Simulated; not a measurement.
An input:

Input:
```yaml
crystal:
  lattice:
    - [11.4114152864, 0.0, 0.0]
    - [0.0, 3.9588189362, 0.0]
    - [0.0, 0.0, 4.5268606148]
  atoms:
    - { symbol: Sn, position: [0.6225804319, 0.25, 0.3611245334] }
    - { symbol: Sn, position: [0.3774195681, 0.75, 0.6388754666] }
    - { symbol: Sn, position: [0.8774195681, 0.75, 0.8611245334] }
    - { symbol: Sn, position: [0.1225804319, 0.25, 0.1388754666] }
    - { symbol: S, position: [0.3480077863, 0.25, 0.0178405049] }
    - { symbol: S, position: [0.6519922137, 0.75, 0.9821594951] }
    - { symbol: S, position: [0.1519922137, 0.75, 0.5178405049] }
    - { symbol: S, position: [0.8480077863, 0.25, 0.4821594951] }
kpoints:
  mp_grid: { grid: [2, 6, 5] }
hamiltonian:
  xc: r2scan
  dispersion: d4
  pseudopotentials: { kind: paw }
scf:
  occupations: { method: fixed }
output:
  optics: { e_range: [0.0, 15.0], de: 0.05, sigma: 0.1, bands: { spectra_wanted_up_to: 12 eV } }
```

Task: How many symmetry operations and irreducible k-points will the run report?

Result: 8 operations, 24 of 60 k-points.

Task: With a cutoff of 500 eV, how many plane waves at Γ?

Result: 5187.

It took around 7 core-minutes (rough) on shared server cores.

Space group Pnma. The r²SCAN+D4 relaxation kept the symmetry of its start; of distortions, only those at the zone centre were tested. Spin–orbit coupling is left out wherever it is not named.

Potentials: the later of the program's two PAW sets.

The program is a plane-wave DFT code.
